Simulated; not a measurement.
AlN (rock salt, Fm-3m), plane-wave PAW PBEsol. The conduction-band minimum lies at X, with 3 equivalent valleys. Second derivatives d²E/dk² of the lowest band at one valley (eV·Å²), along Cartesian directions:

```tsv
direction	d²E/dk²
[100]	13.09
[010]	22.78
[001]	22.78
[110]	17.94
[101]	17.94
[011]	22.72
```

Q: Find the principal effective masses, the density-of-states mass and the conductivity mass.

A: Off-diagonal terms follow from H_xy = H[110] − (H_xx + H_yy)/2, and m*/mₑ = 7.620 eV·Å² over each eigenvalue: 0.33, 0.34, 0.58. One valley's DOS mass (m₁m₂m₃)^(1/3) = 0.40, conductivity mass 3/(Σ 1/mᵢ) = 0.39 mₑ.

Q: What effective density of states Nc follows at 300 K for parabolic valleys?

A: Nc = 2.509e19 × 3 × (0.40)^(3/2) ≈ 1.9e19 cm⁻³.

Q: With the computed static dielectric constant 18.4 (mean of the diagonal), estimate a hydrogenic donor's binding energy and radius.

A: E = 13.606 eV × 0.39/18.4² ≈ 16 meV; a = 0.529 Å × ε/m* ≈ 25 Å. Semilocal masses tend to be too small where the gap is.

Q: With ε∞ = 5.17 and ω_LO = 874 cm⁻¹, what Fröhlich coupling constant follows?

A: α = (1/ε∞ − 1/ε0) √(m* × 13.606 eV/ħω_LO) = 0.97.

This is a known high-pressure phase of the composition, computed here at zero pressure and temperature. Symmetry was held in the PBEsol relaxation; phonons on a q-mesh show no instability.

Potentials: the later of the program's two PAW sets.
